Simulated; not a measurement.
In$_{2}$Ge$_{2}$O$_{7}$ in space group C2/m (No. 12; Pearson symbol mS22) under volume change, PBEsol (plane waves, PAW), shape and atoms relaxed at each volume.

```tsv
V (Å³/atom)	E − E(relaxed) (meV/atom)	P (GPa)	gap on the k-mesh (eV)
11.840	48.3	13.50	2.46
12.230	21.1	8.86	2.38
12.620	5.2	4.30	2.23
13.011	0.0	-0.01	1.99
13.401	4.9	-3.91	1.75
13.791	18.6	-7.34	1.50
14.182	40.2	-10.29	1.26
```

Question: What does a third-order Birch–Murnaghan fit give for V₀, B₀ and B′?

Answer: V₀ = 13.01 Å³/atom, B₀ = 133 GPa, B′ = 1.9.

Question: How does the gap respond to pressure at equilibrium, by a quadratic fit of the gap in ln V over all seven volumes?

Answer: dE_g/d ln V ≈ -7.1 eV, so dE_g/dP = −(dE_g/d ln V)/B₀ ≈ 53 meV/GPa (for the gap sampled on this mesh). The points next to equilibrium alone give a somewhat steeper slope, since the gap flattens off under strong compression.

The workflow started from a Materials Project entry (that database holds measured and hypothetical structures alike); the Crystallography Open Database files this formula in space group No. 12, but the cells were not matched. Whether it is the stable phase at ambient conditions was not checked. The cell was relaxed with PBEsol under the symmetry of its start. At this level the phase is dynamically unstable (imaginary phonons). Scalar-relativistic: spin–orbit coupling is off unless named, which matters more the heavier the elements.

Potentials: the later of the program's two PAW sets.
